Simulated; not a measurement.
B₃P₂: a first pass over candidate cells

Computed with DFT PBE, scalar-relativistic, plane waves, PAW. The screen uses 420 eV, coarse Γ-centred meshes (up to 0.6 Å⁻¹ on the start cell), Gaussian smearing of 0.2 eV, tolerances of 0.08 eV/Å and 0.8 GPa and 16 steps at most, with the symmetry of each start kept. No spin polarisation. Energies are free energies per atom, good to about 0.1 eV/atom between metallic cells, end volumes are rough, and groups of ends are read at 0.1 Å.

The candidates are structure types from databases with the species swapped, cells proposed by chemical analogy and random cells on Wyckoff sites, with guessed sizes.

| # | made from | sites | V start (Å³/atom) |
| --- | --- | --- | --- |
| 1 | proposed by analogy (R-3m) | B 6c, 6c, 6c; P 6c, 6c | 11.9 |
| 2 | random sites (Pn-3m) | B 6d; P 4c | 12.2 |
| 3 | proposed by analogy (P-4m2) | B 2f, 1a; P 2g | 12.3 |
| 4 | random sites (P4/mmm) | B 4i, 2f; P 4n | 13.7 |
| 5 | random sites (Pbam) | B 2a, 4e; P 4h | 14.6 |
| 6 | random sites (Cmmm) | B 2b, 4g; P 4k | 15.2 |
| 7 | Ni3Se2 cell (R32) | B 9e; P 6c | 11.1 |
| 8 | proposed by analogy (I4_1/amd) | B 8e, 4a; P 8e | 11.8 |
| 9 | random sites (F-43m) | B 24g; P 16e | 12.9 |
| 10 | Cu3Te2 cell (P4mm) | B 2c, 1a; P 1a, 1b | 11.5 |
| 11 | Zn3As2 cell (Pn-3m) | B 6d; P 4b | 13.5 |
| 12 | Mn2O3 cell (C2/c) | B 8f, 4e; P 8f | 13.0 |
| 13 | random sites (P-1) | B 1a, 1d, 1b; P 2i | 12.4 |
| 14 | random sites (I4/mcm) | B 8h, 4a; P 8g | 15.6 |
| 15 | Ca3Hg2 cell (P4/mbm) | B 2a, 4h; P 4g | 15.2 |
| 16 | Sc2Se3 cell (Immm) | B 2c, 4i; P 4j | 12.8 |
| 17 | Sn3Pt2 cell (P6_3/mmc) | B 4f, 2b; P 4f | 11.8 |
| 18 | In3Ni2 cell (P-3m1) | B 1a, 2d; P 2d | 11.5 |
| 19 | random sites (P3m1) | B 1b, 1c, 1b; P 1a, 1a | 14.8 |
| 20 | random sites (P4mm) | B 2c, 1b; P 2c | 14.5 |
| 21 | proposed by analogy (P-3m1) | B 2c, 1a; P 2d | 10.8 |
| 22 | random sites (Immm) | B 4j, 2b; P 2c, 2a | 13.6 |
| 23 | Ni3Se2 cell (R32) | B 9d; P 6c | 11.1 |
| 24 | random sites (C2/c) | B 8f, 4a; P 8f | 15.6 |
| 25 | Pr2O3 cell (P321) | B 3e; P 2d | 11.2 |
| 26 | random sites (P-62m) | B 6j; P 4h | 14.1 |
| 27 | random sites (Pm-3m) | B 3d; P 1b, 1a | 15.4 |
| 28 | Er3Ru2 cell (P6_3/m) | B 6h; P 2b, 2c | 13.3 |
| 29 | random sites (Cmcm) | B 8f, 4b; P 8d | 12.1 |
| 30 | K2Au3 cell (Immm) | B 2a, 4h; P 4j | 12.9 |
| 31 | B2O3 cell (Cmc2_1) | B 4a, 8b; P 8b | 11.0 |
| 32 | La2Co3 cell (Cmce) | B 8e, 4a; P 8f | 13.3 |
| 33 | proposed by analogy (Pn-3m) | B 6d; P 4b | 12.0 |

Q: Rank the ends, and say which starts fall together.

A: The lowest end has space group I4_1/amd (No. 141) and 10.9 Å³/atom; only candidate 8 reaches it. The lowest start before relaxing, candidate 8, is that one. 1 other end lies within 0.1 eV/atom of it, so the top isn't resolved yet.

| # | E start (eV/atom) | E end (eV/atom) | end group | V end (Å³/atom) | finished | same end as |
| --- | --- | --- | --- | --- | --- | --- |
| 8 | 0.05 | 0.00 | I4_1/amd | 10.9 | yes | - |
| 1 | 0.06 | 0.02 | R-3m | 11.1 | yes | - |
| 3 | 0.20 | 0.19 | P-4m2 | 12.4 | yes | - |
| 12 | 1.17 | 0.36 | C2/c | 11.2 | stopped early | - |
| 31 | 1.84 | 0.42 | Cmc2_1 | 10.7 | yes | - |
| 26 | 3.53 | 0.45 | P6/mmm | 13.7 | stopped early | - |
| 19 | 1.60 | 0.50 | P3m1 | 11.0 | yes | - |
| 25 | 1.22 | 0.53 | P321 | 15.6 | yes | - |
| 17 | 1.35 | 0.61 | P6_3/mmc | 10.4 | yes | - |
| 24 | 1.21 | 0.66 | C2/c | 11.4 | yes | - |
| 5 | 2.85 | 0.69 | Cmmm | 16.5 | yes | - |
| 32 | 1.76 | 0.70 | Cmce | 10.8 | yes | - |
| 21 | 0.77 | 0.72 | P-3m1 | 10.8 | yes | - |
| 28 | 2.73 | 0.72 | P6_3/m | 9.5 | stopped early | - |
| 9 | 1.52 | 0.72 | F-43m | 11.1 | yes | - |
| 20 | 2.04 | 0.74 | P4mm | 11.3 | stopped early | - |
| 15 | 2.18 | 0.82 | P4/mbm | 11.5 | yes | - |
| 29 | 2.42 | 0.83 | Cmcm | 15.2 | yes | - |
| 16 | 1.23 | 0.84 | Immm | 10.3 | stopped early | - |
| 22 | 1.81 | 0.88 | Immm | 10.8 | yes | - |
| 13 | 3.59 | 0.89 | P-1 | 13.0 | stopped early | - |
| 30 | 1.78 | 0.89 | Immm | 10.2 | yes | - |
| 7 | 1.01 | 0.90 | R32 | 10.4 | yes | - |
| 23 | 1.02 | 0.90 | R32 | 10.4 | yes | 7 |
| 33 | 1.04 | 0.98 | Pn-3m | 10.6 | yes | - |
| 2 | 1.06 | 0.98 | Pn-3m | 10.6 | yes | 33 |
| 11 | 1.21 | 0.98 | Pn-3m | 10.6 | yes | 33 |
| 6 | 1.35 | 1.05 | Cmmm | 17.0 | yes | - |
| 4 | 7.26 | 1.11 | P4/mmm | 27.0 | yes | - |
| 18 | 1.74 | 1.14 | P-3m1 | 9.8 | yes | - |
| 10 | 1.35 | 1.18 | P4mm | 11.0 | yes | - |
| 14 | 2.82 | 1.19 | P4/mmm | 9.0 | stopped early | - |
| 27 | 1.91 | 1.63 | Pm-3m | 11.8 | yes | - |

Energies count from the lowest end; groups are read at 0.1 Å. Cells stopped early, at the step cap or the time limit, are upper bounds. Ends are matched loosely, so a merged end can be a slightly distorted copy, and ends listed apart can be strained forms of one structure.

The runs shown took about 9.9 CPU minutes on Intel(R) Xeon(R) 6975P-C (Granite Rapids), a shared host. Some candidate types were left out of the draw beforehand, so a known form may be missing.
